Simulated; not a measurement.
## Mg₂Au: vacancy hop by nudged elastic band

Launch command:

```bash
dft run input.yaml --threads 4 --pin off --max-ram 8192MiB --backend cpu --events-out ev --progress --plain --runs-dir out
```

Input:

```yaml
crystal:
  lattice:
    - [6.066232, 0.0, 0.0]
    - [0.0, 8.969372, 0.0]
    - [0.0, 0.0, 8.191497]
  atoms:
    - { symbol: Mg, position: [0.80788688, 0.12700952, 0.07284741] }
    - { symbol: Mg, position: [0.69070403, 0.37443366, 0.57098106] }
    - { symbol: Mg, position: [0.30918116, 0.12637925, 0.42666437] }
    - { symbol: Mg, position: [0.19011581, 0.37913273, 0.93513677] }
    - { symbol: Au, position: [0.28175675, 0.12844394, 0.10142557] }
    - { symbol: Au, position: [0.21871073, 0.37087575, 0.6031974] }
    - { symbol: Au, position: [0.78521374, 0.12665497, 0.39733215] }
    - { symbol: Au, position: [0.71772946, 0.37720435, 0.90109746] }
    - { symbol: Mg, position: [0.46871238, 0.12297997, 0.77620471] }
    - { symbol: Mg, position: [0.03440209, 0.37541932, 0.27884267] }
    - { symbol: Mg, position: [0.97547935, 0.12646276, 0.72776304] }
    - { symbol: Mg, position: [0.53545785, 0.37319705, 0.22808589] }
    - { symbol: Mg, position: [0.81467694, 0.6276849, 0.06891223] }
    - { symbol: Mg, position: [0.30873423, 0.62858669, 0.43273204] }
    - { symbol: Mg, position: [0.19110203, 0.87687657, 0.93078402] }
    - { symbol: Au, position: [0.28335703, 0.62744626, 0.10268176] }
    - { symbol: Au, position: [0.21175469, 0.87005077, 0.60221374] }
    - { symbol: Au, position: [0.78461983, 0.62750323, 0.39704515] }
    - { symbol: Au, position: [0.71910794, 0.86741281, 0.90057297] }
    - { symbol: Mg, position: [0.47280242, 0.62489887, 0.77376824] }
    - { symbol: Mg, position: [0.03088685, 0.87698735, 0.27262998] }
    - { symbol: Mg, position: [0.97279617, 0.62716085, 0.72407517] }
    - { symbol: Mg, position: [0.52944314, 0.87497627, 0.22335812] }
kpoints:
  mp_grid: { grid: [2, 2, 2] }
magnetization:
  spin_polarized: false
scf:
  occupations: { method: gaussian, width: 0.1 }
hamiltonian:
  pseudopotentials: { kind: paw }
  xc: pbe
basis:
  ecutwfc: 420
neb:
  images: 3
  relax_end_points: true
  climbing: true
  f_tol: 0.05
  max_iterations: 40
  order_check: false
  final_atoms:
    - { symbol: Mg, position: [0.80788688, 0.12700952, 0.07284741] }
    - { symbol: Mg, position: [0.69070403, 0.37443366, 0.57098106] }
    - { symbol: Mg, position: [0.30918116, 0.12637925, 0.42666437] }
    - { symbol: Mg, position: [0.19011581, 0.37913273, 0.93513677] }
    - { symbol: Au, position: [0.28175675, 0.12844394, 0.10142557] }
    - { symbol: Au, position: [0.21871073, 0.37087575, 0.6031974] }
    - { symbol: Au, position: [0.78521374, 0.12665497, 0.39733215] }
    - { symbol: Au, position: [0.71772946, 0.37720435, 0.90109746] }
    - { symbol: Mg, position: [0.46871238, 0.12297997, 0.77620471] }
    - { symbol: Mg, position: [0.03440209, 0.37541932, 0.27884267] }
    - { symbol: Mg, position: [0.69024517, -0.12630018, 0.571896] }
    - { symbol: Mg, position: [0.53545785, 0.37319705, 0.22808589] }
    - { symbol: Mg, position: [0.81467694, 0.6276849, 0.06891223] }
    - { symbol: Mg, position: [0.30873423, 0.62858669, 0.43273204] }
    - { symbol: Mg, position: [0.19110203, 0.87687657, 0.93078402] }
    - { symbol: Au, position: [0.28335703, 0.62744626, 0.10268176] }
    - { symbol: Au, position: [0.21175469, 0.87005077, 0.60221374] }
    - { symbol: Au, position: [0.78461983, 0.62750323, 0.39704515] }
    - { symbol: Au, position: [0.71910794, 0.86741281, 0.90057297] }
    - { symbol: Mg, position: [0.47280242, 0.62489887, 0.77376824] }
    - { symbol: Mg, position: [0.03088685, 0.87698735, 0.27262998] }
    - { symbol: Mg, position: [0.97279617, 0.62716085, 0.72407517] }
    - { symbol: Mg, position: [0.52944314, 0.87497627, 0.22335812] }
```

Origin of the cell: a database entry, scaled a little.

The cell is 1×2×1 cells of Mg2Au with one Mg taken out; atom 11 (Mg) hops into the empty site, 3.12 Å away before the end points are relaxed. All atoms were shaken by about 0.02 Å first.

Output (shortened):

```
SCF iter   1: F=—  HF=-134062.756898 eV  Δρ=2.23e-3  dr2=5.66e-2  defer=77
SCF iter   2: F=—  HF=-134062.755396 eV  Δρ=1.42e-3  dr2=2.85e-2  defer=88
SCF iter   3: F=—  HF=-134062.749452 eV  Δρ=4.18e-4  dr2=1.82e-3  defer=88
[… 3 lines left out …]
SCF iter   7: F=—  HF=-134062.748282 eV  Δρ=1.45e-5  dr2=2.60e-6  defer=88
SCF iter   8: F=—  HF=-134062.748282 eV  Δρ=6.29e-6  dr2=5.77e-7  defer=88
SCF iter   9: F=-134062.748282 eV  HF=-134062.748282 eV  Δρ=2.07e-6  dr2=6.52e-8
NEB iter   1: max|band force component| = 4.758e-1 eV/Å  barrier→ = 0.2439 eV  barrier← = 0.2453 eV  CI = image 2  Δτ_max = 0.0995 Å  (47 SCF iters)
NEB iter   2: max|band force component| = 8.856e-2 eV/Å  barrier→ = 0.1399 eV  barrier← = 0.1414 eV  CI = image 2  Δτ_max = 0.0412 Å  (24 SCF iters)
NEB iter   3: max|band force component| = 3.695e-2 eV/Å  barrier→ = 0.1268 eV  barrier← = 0.1282 eV  CI = image 2  Δτ_max = 0.0236 Å  (23 SCF iters)
NEB iter   4: max|band force component| = 3.971e-2 eV/Å  barrier→ = 0.1236 eV  barrier← = 0.1250 eV  CI = image 2  Δτ_max = 0.0000 Å  (7 SCF iters)
--- NEB band (5 images, 4 band iterations, 101 SCF iterations, 136 more in tests of the images' electronic states and relaxations of end points) ---
  forward barrier  = 0.123578 eV
  backward barrier = 0.125049 eV
  lagrangian_above_aufbau_ev (what the smearing adds, to first order; not taken off the barriers): saddle image -0.015614 eV, end points -0.010729 and -0.018794 eV
  climbing image's point = of an order that was not read
  energies are F+E_penalty+E_count in eV, relative to image 0
  image     s (Å)  Δ vs image 0  max|band force component| (eV/Å)
      0    0.0000      0.000000                                 —
      1    0.6701      0.073456                          2.585e-2
  *   2    1.3450      0.123578                          1.711e-2
      3    2.0199      0.065384                          3.971e-2
      4    2.6826     -0.001471                                 —
```

The converged band:

```json
{"image": "0", "path over all atoms (Å)": "0.00", "ΔF (eV)": "0.000", "Mg x": "5.81", "y": "0.78", "z (Å)": "5.62"}
{"image": "1", "path over all atoms (Å)": "0.67", "ΔF (eV)": "0.073", "Mg x": "5.61", "y": "0.36", "z (Å)": "5.43"}
{"image": "2", "path over all atoms (Å)": "1.34", "ΔF (eV)": "0.124", "Mg x": "5.34", "y": "-0.07", "z (Å)": "5.24"}
{"image": "3", "path over all atoms (Å)": "2.02", "ΔF (eV)": "0.065", "Mg x": "5.06", "y": "-0.51", "z (Å)": "5.03"}
{"image": "4", "path over all atoms (Å)": "2.68", "ΔF (eV)": "-0.001", "Mg x": "4.79", "y": "-0.84", "z (Å)": "4.89"}
```

Highest image (2), forces in eV/Å:

```xyz
23
Lattice="6.066 0.000 0.000 0.000 8.969 0.000 0.000 0.000 8.191" Properties=species:S:1:pos:R:3:forces:R:3 pbc="T T T" image=2
Mg    5.032    1.050    0.332   -0.006    0.005   -0.003
Mg    4.481    3.190    4.830    0.009    0.000   -0.003
Mg    1.831    1.167    3.621    0.010    0.004    0.002
Mg    0.947    3.354    7.551    0.002   -0.010    0.004
Au    1.662    1.149    0.920   -0.001   -0.003    0.005
Au    1.422    3.440    4.910    0.003   -0.001    0.000
Au    4.569    1.156    3.000    0.005   -0.007    0.009
Au    4.249    3.426    7.516   -0.005   -0.001   -0.007
Mg    2.707    1.170    6.464   -0.001    0.004    0.007
Mg    0.126    3.366    2.298    0.000   -0.011   -0.009
Mg    5.340   -0.066    5.241   -0.006    0.002   -0.001
Mg    3.167    3.362    1.861   -0.003    0.003    0.008
Mg    4.984    5.675    0.653    0.005   -0.004    0.005
Mg    1.830    5.605    3.438   -0.017    0.001   -0.011
Mg    1.086    7.871    7.627    0.001    0.002    0.005
Au    1.730    5.595    0.733    0.011    0.000    0.000
Au    1.792    7.819    4.963   -0.005   -0.010    0.001
Au    4.609    5.624    3.388   -0.006   -0.008   -0.004
Au    4.146    7.755    7.325    0.006    0.007   -0.008
Mg    2.896    5.535    6.259    0.001    0.004   -0.002
Mg    0.164    7.872    2.464    0.001    0.016    0.008
Mg    5.916    5.774    5.803    0.005    0.011   -0.001
Mg    3.208    7.877    1.943   -0.008   -0.005   -0.005
```

Barrier of this path: 0.12 eV forwards, 0.13 eV backwards, after 4 band iterations.

Caveats: no spin-orbit coupling, though heavy elements are present; the k mesh is coarse if the cell is a metal; a small cell with a neutral vacancy and no spin, whose shape can make like sites unlike; the cell is held at a rescaled volume, and strain moves barriers; the hop was drawn among near neighbours and need not be the easiest path; few images and a loose tolerance, and neither the top nor the ends were tested for their order; another atom moves far along the path.

Time: 6 min on 4 threads of Arm Neoverse V1, on a shared host, peak memory 2.8 GiB, from the program's own first density.
